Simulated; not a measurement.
WO3 (ReO3 type, Pm-3m) under volume change, HSE06 in a plane-wave PAW code, scaled uniformly.

| V (Å³/atom) | E − E(relaxed) (meV/atom) | P (GPa) | gap on the k-mesh (eV) |
|---|---|---|---|
| 12.320 | 108.8 | 31.14 | 1.95 |
| 12.726 | 45.7 | 19.04 | 1.88 |
| 13.132 | 10.8 | 8.75 | 1.81 |
| 13.538 | 0.0 | 0.00 | 1.75 |
| 13.944 | 9.7 | -7.45 | 1.68 |
| 14.351 | 36.8 | -13.77 | 1.62 |
| 14.757 | 78.7 | -19.14 | 1.56 |

Question: What does a third-order Birch–Murnaghan fit give for V₀, B₀ and B′?

Answer: V₀ = 13.54 Å³/atom, B₀ = 268 GPa, B′ = 4.4.

Question: How does the gap respond to pressure near equilibrium?

Answer: dE_g/d ln V ≈ -2.2 eV, so dE_g/dP = −(dE_g/d ln V)/B₀ ≈ 8.1 meV/GPa (for the gap sampled on this mesh).

The first step of the workflow began from a Materials Project structure, measured or hypothetical; the Crystallography Open Database copy checked does not list it. COD files the formula under space group No. 2, 14, 62, 129, 130, 191. Whether it is the stable phase at ambient conditions was not checked. The cell was relaxed with HSE06 under the symmetry of its start; its stability against distortions is not shown here. The run is not spin-polarised. Scalar-relativistic: spin–orbit coupling is off unless named, which matters more the heavier the elements.

Potentials: the earlier of the program's two PAW sets. The files were generated under PBE; for other functionals the program regenerates the frozen cores, and for LDA and PBEsol the local potential too.
